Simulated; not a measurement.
The cell whose phonons are given is a generated cell of MoRu: the first start was made by placing the elements on the sites of a structure type, and the end was not matched to a known phase here, so it may be hypothetical.

Phonons of a relaxed structure of MoRu by density-functional perturbation theory (low response-accuracy setting, no LO–TO term) at Γ and zone-boundary points with q components 0 or ½ of the primitive reciprocal vectors. Calculation: PBEsol (plane waves to 420 eV, PAW, scalar-relativistic). Γ-centred k-mesh 16×16×8, Fermi–Dirac smearing 0.05 eV. The values are rounded to 5 cm⁻¹; in metals and narrow-gap cells they move by 10 % and more with mesh and smearing.

```
MoRu
1.0
    3.65456     0.00000     0.00000
   -1.82728     3.16494     0.00000
    0.00000     0.00000     5.77479
Ru Mo
2 2
Direct
  0.33333   0.66667   0.36564
  0.66667   0.33333   0.63436
  0.33333   0.66667   0.86488
  0.66667   0.33333   0.13512
```

Space group P-3m1 (No. 164).

```csv
q,wavenumbers (cm⁻¹; i marks imaginary)
Γ,"0 (×3), 125 (×2), 135 (×2), 180, 240 (×2), 250, 255"
"M (½, 0, 0)","60i, 100, 115, 120, 130, 160, 170, 175, 200, 215, 240, 250"
"A (0, 0, ½)","55 (×2), 70 (×2), 170 (×2), 200 (×2), 205 (×2), 210, 240"
"L (½, 0, ½)","60, 70 (×2), 80, 160, 165, 195, 210 (×3), 225, 230"
```

### Question
What do these wavenumbers say about the structure?

### Answer
It is dynamically unstable: imaginary modes at M (½, 0, 0) (60i cm⁻¹).

### Question
The atoms are displaced along the most unstable mode at M (½, 0, 0) (largest move 0.15 Å) and cell and atoms are relaxed. What results?

### Answer
The pattern moves Ru by 0.97, Mo by 1.00 (largest amplitude of each element, relative to the largest of all) and lowers the symmetry to P2₁/c (No. 14) in a cell of 8 atoms. On relaxation it does not go back: it reaches Pmmn (No. 59), 0.55 eV/atom below the parent; volume -13.5 %.

Space group Pmmn, origin choice 1 (No. 59); a = 2.7533 Å, b = 3.7919 Å, c = 5.5323 Å, α = β = γ = 90.00°

```tsv
atom	site	symmetry	x	y	z
Ru	2b	mm2	0.5000	0.0000	0.3696
Mo	2b	mm2	0.0000	0.5000	0.1405
```

No spin polarisation in the result.
